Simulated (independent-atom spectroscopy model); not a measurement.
# X-ray reflectivity of Sn / MgO

Model calculation of the specular X-ray reflectivity by Parratt recursion with Névot-Croce roughness and Henke factors; no beam divergence or background; θ is the grazing angle of incidence, not 2θ. Photon energy 8047.8 eV; layers from the top.

```
layer  density (g/cm³)  thickness (nm)  roughness of its top (nm)
   Sn             6.99            3.27                        0.3
  MgO             3.58       substrate                       0.56
```

```
θ (°)  log₁₀ R
  0.1    -0.03
 0.15    -0.04
  0.2    -0.06
 0.25    -0.10
  0.3    -0.62
 0.35    -0.95
  0.4    -1.16
 0.45    -1.34
  0.5    -1.49
 0.55    -1.64
  0.6    -1.78
 0.65    -1.91
  0.7    -2.04
 0.75    -2.18
  0.8    -2.31
 0.85    -2.44
  0.9    -2.58
 0.95    -2.73
    1    -2.87
 1.05    -3.02
  1.1    -3.18
 1.15    -3.33
  1.2    -3.49
 1.25    -3.63
  1.3    -3.77
 1.35    -3.89
  1.4    -3.98
 1.45    -4.05
  1.5    -4.09
 1.55    -4.11
  1.6    -4.13
 1.65    -4.15
  1.7    -4.17
 1.75    -4.19
  1.8    -4.22
 1.85    -4.25
  1.9    -4.29
 1.95    -4.34
    2    -4.39
 2.05    -4.45
  2.1    -4.51
 2.15    -4.58
  2.2    -4.65
 2.25    -4.72
  2.3    -4.80
 2.35    -4.88
  2.4    -4.96
 2.45    -5.04
  2.5    -5.11
 2.55    -5.18
```

The reflectivity stays below one half from 0.3° on. Away from its ends the grid shows no minima deeper than 0.02 in log₁₀ R, and log₁₀ R is -5.2 at 2.55°.
